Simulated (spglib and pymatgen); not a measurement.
# CeS: a form to analyse

This cell was written in a non-standard basis with a shifted origin.

```xyz
4
Lattice="-2.9425 2.5533 -0.9860 -5.0994 3.8897 -7.4675 -5.6226 -0.4283 -0.7088" Properties=species:S:1:pos:R:3 pbc="T T T"
Ce    -4.8057     3.2325    -4.1479
Ce   -10.1667     4.9632    -8.2360
S     -7.3554     5.1773    -7.8816
S     -7.6170     3.0183    -4.5023
```

Problem. Determine the space group and list the independent atoms.

Solution. Cubic, point group m-3m, Pearson symbol cF8, rock salt structure; the primitive cell holds 2 atoms. Sites, in one of the equivalent choices of origin:

Space group Fm-3m (No. 225); a = b = c = 5.683 Å, α = β = γ = 90.00°

```json
[
 {"atom": "Ce", "site": "4a", "symmetry": "m-3m", "x": "0.0000", "y": "0.0000", "z": "0.0000"},
 {"atom": "S", "site": "4b", "symmetry": "m-3m", "x": "0.5000", "y": "0.5000", "z": "0.5000"}
]
```

The structure is the DFT-relaxed one (GGA, GGA+U or r2SCAN) of Materials Project entry mp-1096. Analysis: spglib and pymatgen, 0.01 Å.
